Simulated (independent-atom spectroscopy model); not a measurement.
Model calculation of the specular X-ray reflectivity by Parratt recursion with Névot-Croce roughness and Henke factors; no beam divergence or background; θ is the grazing angle of incidence, not 2θ. Photon energy 8047.8 eV (λ = 1.5406 Å).

Question: A film of SiC lies on Si (density 2.33 g/cm³, roughness 0.77 nm). What thickness, density and surface roughness give this curve?

(θ (°), log₁₀ R): (0.080, 0.00), (0.110, -0.01), (0.140, -0.01), (0.170, -0.01), (0.200, -0.02), (0.230, -0.04), (0.260, -0.24), (0.290, -1.01), (0.320, -1.11), (0.350, -1.77), (0.380, -1.57), (0.410, -1.82), (0.440, -2.31), (0.470, -2.12), (0.500, -2.21), (0.530, -2.67), (0.560, -2.67), (0.590, -2.56), (0.620, -2.82), (0.650, -3.17), (0.680, -2.99), (0.710, -2.99), (0.740, -3.33), (0.770, -3.51), (0.800, -3.31), (0.830, -3.40), (0.860, -3.77), (0.890, -3.80), (0.920, -3.64), (0.950, -3.78), (0.980, -4.15), (1.010, -4.08), (1.040, -3.96), (1.070, -4.15), (1.100, -4.49), (1.130, -4.36), (1.160, -4.27), (1.190, -4.50), (1.220, -4.80), (1.250, -4.64), (1.280, -4.59), (1.310, -4.84), (1.340, -5.10), (1.370, -4.93), (1.400, -4.91), (1.430, -5.18), (1.460, -5.39), (1.490, -5.22), (1.520, -5.22), (1.550, -5.51)

Answer: The curve was made with thickness 37 nm, density 3.02 g/cm³ and roughness 0.73 nm. In a fit the fringe spacing fixes the thickness, the fringe contrast, and the critical angle where the film's is the higher one, the density, and the decay at high angle the roughness. Three successive clear minima on this grid, from 1.22° to 1.46°, give λ/(2Δsin θ) ≈ 37 nm without a refraction correction.
